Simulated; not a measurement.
## Is this In3Sb stable against decomposition?

The calculation used an electronic-structure code, DFT PBE, scalar-relativistic, plane waves, PAW. All cells share a 420 eV cutoff and Γ-centred k meshes spaced at most about 0.3 Å⁻¹ (about 0.25 or finer for metals, 2π included). No spin polarisation.

The zero of energy is the elements' standard structures at the same level; no fitted shifts are applied.

These are static total energies at zero pressure. Spin–orbit coupling, which can matter for Sb, is left out.

The competitors are the elements and 1 reference phase of this chemical system (from databases or known types: InSb), relaxed at the same level; other known phases may be missing.

The candidate was reached from: random cell.

```
In Sb
1.0
    -3.08913    3.08913    3.08913
     3.08913   -3.08913    3.08913
     3.08913    3.08913   -3.08913
In Sb
3 1
Direct
  0.00000 0.50000 0.50000
  0.50000 0.00000 0.50000
  0.50000 0.50000 0.00000
  0.00000 0.00000 0.00000
```

**Question.** Is it stable, and against what?

**Answer.** Not stable. Its formation energy is 0.084 eV/atom. The lowest competing mixture at this composition is this:

| phase | space group | source | share of atoms | ΔE_f (eV/atom) |
| --- | --- | --- | --- | --- |
| In | - | element | 0.5000 | -0.0017 |
| InSb | F-43m (No. 216) | Materials Project | 0.5000 | -0.128 |

The lowest database cell of In (-0.0017) lies slightly below the reference, hence the non-zero entry.

The mixture lies at -0.065 eV/atom, and the candidate lies 149 meV/atom above it. The candidate matches no cell in the subsets of the Crystallography Open Database and the Materials Project at hand. It is metastable at best. Whether it is a true minimum wasn't tested by phonons.
